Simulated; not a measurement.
**Relaxing a structure of ScF₃**

The start is a generated cell, ScF3 built in the AFLOW prototype A3B_cI8_229_b_a (as in H3S). A full variable-cell relaxation at zero pressure is run with PBEsol (plane waves to 420 eV, PAW, scalar-relativistic). The first steps use a coarse 7×7×7 k-mesh.

Initial structure:
```
ScF3
1.0
   -2.54220     2.54220     2.54220
    2.54220    -2.54220     2.54220
    2.54220     2.54220    -2.54220
F Sc
3 1
Direct
  0.00000   0.50000   0.50000
  0.50000   0.50000   0.00000
  0.50000   0.00000   0.50000
  0.00000   0.00000   0.00000
```

**Question.** How large is the pressure on the unrelaxed cell, and of which sign?

**Answer.** -22.8 GPa (negative: the cell is under tension).

**Question.** By how much does the energy per atom fall from start to end?

**Answer.** 0.61 eV/atom.

**Question.** How does the volume change?

**Answer.** -34.9 %, from 16.43 to 10.70 Å³/atom.

**Question.** How do the shortest distances between atoms change?

**Answer.** The closest pairs of elements (up to four, under 3.6 Å), start → end: F–Sc 2.54 → 2.20 Å; F–F 2.54 → 2.20 Å.

**Question.** What band gap does the relaxed structure have at this level?

**Answer.** 1.94 eV, direct within 0.03 eV (at Γ) (no spin-orbit coupling).

**Question.** Write out the relaxed structure.

**Answer.** 
Space group Im-3m (No. 229); a = b = c = 4.4073 Å, α = β = γ = 90.00°

| atom | site | symmetry | x | y | z |
|---|---|---|---|---|---|
| F | 6b | 4/mm.m | 0.0000 | 0.0000 | 0.5000 |
| Sc | 2a | m-3m | 0.0000 | 0.0000 | 0.0000 |
(The calculation used a cell of 4 atoms; values per cell refer to that cell.)

The space group stays Im-3m (No. 229) (the run could not lower it); the end is AFLOW prototype A3B_cI8_229_b_a (as in H3S), with 4 atoms in the primitive cell. Final values are on a 11×11×11 k-mesh of the relaxed cell. No spin polarisation in the result.

The run could not lower the symmetry of its start; a shaken copy of this end point relaxes with PBEsol to Cmcm (No. 63), 0.824 eV/atom lower.

The relaxed structure here is a generated cell of ScF3: the first start was made by placing the elements on the sites of a structure type, and the end was not matched to a known phase here, so it may be hypothetical.
